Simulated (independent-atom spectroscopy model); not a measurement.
Computed as the mass-weighted sum of elemental attenuation coefficients from the Elam tables. Densities come from database cells, mostly DFT-relaxed, and some compounds are hypothetical. Photon energy 8.048 keV.

Task: Which material comes closest to a target of 0.0031 for narrow-beam half-value layer (mm)?
A. Ce₃Ta₂N₆ (8.954 g/cm³)
B. NaPr₂Cl₆ (3.921 g/cm³)
C. La₂O₃ (6.51 g/cm³)
D. CeI₃ (5.265 g/cm³)
E. Ta₃FeS₆ (7.758 g/cm³)
F. Y₁₀Cd₃Ni (5.425 g/cm³)

Result: A. The values are Ce₃Ta₂N₆ 0.00314; La₂O₃ 0.00357; CeI₃ 0.00426; Ta₃FeS₆ 0.00578; NaPr₂Cl₆ 0.00689; Y₁₀Cd₃Ni 0.00875.
